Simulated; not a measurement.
Cd$_{2}$SnO$_{4}$ in space group Pbam (No. 55; Cd on 4h, Sn on 2a, O on 4g, O on 4h), DFT-PBEsol with PAW potentials. The conduction-band minimum lies at Γ, with 1 equivalent valley. Second derivatives d²E/dk² of the lowest band at one valley (eV·Å²), along Cartesian directions:

| direction | d²E/dk² |
|---|---|
| [100] | 49.29 |
| [010] | 61.07 |
| [001] | 56.29 |
| [110] | 55.19 |
| [101] | 52.80 |
| [011] | 58.68 |

Task: Find the principal effective masses, the density-of-states mass and the conductivity mass.

Result: Off-diagonal terms follow from H_xy = H[110] − (H_xx + H_yy)/2, and m*/mₑ = 7.620 eV·Å² over each eigenvalue: 0.12, 0.14, 0.15. One valley's DOS mass (m₁m₂m₃)^(1/3) = 0.14, conductivity mass 3/(Σ 1/mᵢ) = 0.14 mₑ.

Task: What effective density of states Nc follows at 300 K for parabolic valleys?

Result: Nc = 2.509e19 × 1 × (0.14)^(3/2) ≈ 1.3e18 cm⁻³.

The first step of the workflow began from a Materials Project structure, measured or hypothetical; the Crystallography Open Database files this formula in space group No. 55, but the cells were not matched. Its standing as an ambient phase is unchecked. Symmetry was held in the PBEsol relaxation; its stability against distortions is not shown here. Spin–orbit coupling is left out wherever it is not named.

Potentials: the later of the program's two PAW sets.

Edges and masses are those of Kohn–Sham bands, whose gap is no quasiparticle gap.
